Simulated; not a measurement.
**How far is this Co4Ge from the hull?**

Computed with an electronic-structure code, DFT PBE, scalar-relativistic, plane waves, PAW. All cells share a 420 eV cutoff and Γ-centred k meshes spaced at most about 0.3 Å⁻¹ (about 0.25 or finer for metals, 2π included). Spin is collinear in cells that carry moments; the others ran without spin or lost their moments.

Energies over the elements count from the elements' standard structures at the same level, with no fitted energy shifts.

Temperature and zero-point effects are left out. The magnetic state reached may not be the lowest.

The competitors are the elements and 5 reference phases of this chemical system (from databases or known types: Co2Ge, Co3Ge2, Co4Ge, CoGe, CoGe2), relaxed at the same level; other known phases may be missing.

The candidate was reached from: random cell.

```cif
data_structure
_symmetry_space_group_name_H-M 'P 1'
_symmetry_Int_Tables_number 1
_cell_length_a 4.2671
_cell_length_b 4.2671
_cell_length_c 4.2671
_cell_angle_alpha 90.000
_cell_angle_beta 90.000
_cell_angle_gamma 90.000
_cell_volume 77.70
loop_
_atom_site_label
_atom_site_type_symbol
_atom_site_fract_x
_atom_site_fract_y
_atom_site_fract_z
_atom_site_occupancy
Ge1 Ge 0.00000 0.00000 0.00000 1
Co1 Co 0.50000 0.00000 0.00000 1
Co2 Co 0.00000 0.50000 0.00000 1
Co3 Co 0.00000 0.00000 0.50000 1
Co4 Co 0.50000 0.50000 0.50000 1
```

**Question.** Into what would it decompose?

**Answer.** Its formation energy is 1.132 eV/atom. The lowest competing mixture at this composition is this:

| phase | space group | source | share of atoms | ΔE_f (eV/atom) |
| --- | --- | --- | --- | --- |
| Co | - | element | 0.6000 | -0.0005 |
| CoGe | C2/m (No. 12) | Materials Project | 0.4000 | -0.205 |

The lowest database cell of Co (-0.0005) lies slightly below the reference, hence the non-zero entry.

The mixture lies at -0.082 eV/atom, and the candidate lies 1.21 eV/atom above it. The candidate matches no cell in the subsets of the Crystallography Open Database and the Materials Project at hand. A phase this far over the hull is unlikely to be made. It carries parallel moments up to 1.5 μB.
